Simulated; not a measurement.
With the unnamed program at the PBE level (PAW), CuRhO2 in the trigonal phase (R-3m; Rh on 3b, Cu on 3a, O on 6c) relaxes to a = 3.122 Å, c = 17.115 Å. Rh has 6 nearest neighbours from 2.06 Å (octahedral); Cu has 2 nearest neighbours from 1.85 Å (linear). Against the elements it lies at -0.61 eV/atom, with no fitted shifts.

It is gapped at this level: 0.65 eV (indirect). The electron mass is 0.38, 0.55, 0.95 mₑ (principal values).

An equation-of-state fit gives a bulk modulus of 153 GPa.

The workflow started from an entry of the Crystallography Open Database (COD). Whether it is the stable phase at ambient conditions was not checked. Symmetry was held in the PBE relaxation; whether a distortion lowers the energy is not shown. The run is not spin-polarised. No Hubbard U is applied. The references are the lowest solids computed at this level, not always the standard phases (solids in place of the gases). Spin–orbit coupling is left out wherever it is not named.

Potentials: the later of the program's two PAW sets.
